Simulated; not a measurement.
AgI:
```
AgI
1.0
    4.56036     0.00000     0.00000
   -2.28018     3.94938     0.00000
    0.00000     0.00000     7.45149
Ag I
2 2
Direct
  0.33333   0.66667   0.00240
  0.66667   0.33333   0.50240
  0.33333   0.66667   0.37750
  0.66667   0.33333   0.87750
```

x, y and z are the axes in which the lattice vectors are written.

Question: Give the proper piezoelectric stress tensor with relaxed ions from PBEsol (plane waves, PAW).

Answer: In C/m², rows x, y, z, Voigt columns; mesh uncertainty up to 0.00.
```
 0.00   0.00   0.00   0.00  -0.09   0.00
 0.00   0.00   0.00  -0.09   0.00   0.00
-0.12  -0.12   0.20   0.00   0.00   0.00
```

The elastic tensor of the same run (GPa):

```
42.8  30.8  27.8   0.0   0.0   0.0
30.8  42.8  27.8   0.0   0.0   0.0
27.8  27.8  48.2   0.0   0.0   0.0
 0.0   0.0   0.0   5.4   0.0   0.0
 0.0   0.0   0.0   0.0   5.4   0.0
 0.0   0.0   0.0   0.0   0.0   6.0
```

Question: Convert to strain constants d = e·S.

Answer: In pC/N:
```
  0.0    0.0    0.0    0.0  -16.5    0.0
  0.0    0.0    0.0  -16.5    0.0    0.0
 -5.6   -5.6   10.7    0.0    0.0    0.0
```

Space group P6_3mc (wurtzite). The cell was relaxed with PBEsol under the symmetry of its start. The run is not spin-polarised. Signs of piezoelectric constants follow the polarity of the cell as given. Spin–orbit coupling is left out wherever it is not named.

Potentials: the earlier of the program's two PAW sets. The files were generated under PBE; for other functionals the program regenerates the frozen cores, and for LDA and PBEsol the local potential too.
